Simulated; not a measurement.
# Tl₂WF₆ and its competing phases

The calculation used an electronic-structure code, DFT PBE, scalar-relativistic, plane waves, PAW. Settings: cutoff 420 eV, Γ-centred meshes spaced at most about 0.3 Å⁻¹, and about 0.25 Å⁻¹ or finer for metals (2π included), Gaussian smearing. Spin is collinear in cells that carry moments; the others ran without spin or lost their moments.

The zero of energy is the elements' standard structures at the same level (F₂ as a molecule); no fitted shifts are applied.

These are static total energies at zero pressure. Weakly bound directions are ill-defined at this level, which has no dispersion term (TlF Pbcm, WF6 Pnma). These runs have no spin–orbit coupling, which can matter for Tl and W. Another magnetic order may lie lower.

The competitors are the elements and 7 reference phases of this chemical system (from databases or known types: Tl2F3, Tl3F, TlF, TlF3, WF2, WF4, WF6), relaxed at the same level; other known phases may be missing.

The candidate was reached from: ordered vacancies on the cation sites of perovskite.

```cif
data_structure
_symmetry_space_group_name_H-M 'Fm-3m'
_symmetry_Int_Tables_number 225
_cell_length_a 8.9451
_cell_length_b 8.9451
_cell_length_c 8.9451
_cell_angle_alpha 90.000
_cell_angle_beta 90.000
_cell_angle_gamma 90.000
_cell_volume 715.75
loop_
_atom_site_label
_atom_site_type_symbol
_atom_site_symmetry_multiplicity
_atom_site_Wyckoff_symbol
_atom_site_fract_x
_atom_site_fract_y
_atom_site_fract_z
_atom_site_occupancy
Tl1 Tl 8 c 0.25000 0.75000 0.75000 1
W1 W 4 a 0.00000 0.00000 0.00000 1
F1 F 24 e 0.22190 0.00000 0.00000 1
```

Task: Where does it stand against these competitors?

Result: Not stable. Its formation energy is -2.130 eV/atom. The lowest competing mixture at this composition is this:

```csv
phase,space group,source,share of atoms,ΔE_f (eV/atom)
W,-,element,0.0370,0.000
TlF,Pbcm (No. 57),Materials Project,0.4444,-1.731
WF6,Pnma (No. 62),Materials Project,0.5185,-2.724
```

The mixture lies at -2.182 eV/atom, and the candidate lies 52 meV/atom above it. The candidate matches no cell in the subsets of the Crystallography Open Database and the Materials Project at hand. Checks: imaginary modes at Γ (to 58i cm⁻¹). So it is a saddle point, neither stable nor metastable. It carries parallel moments up to 0.9 μB.
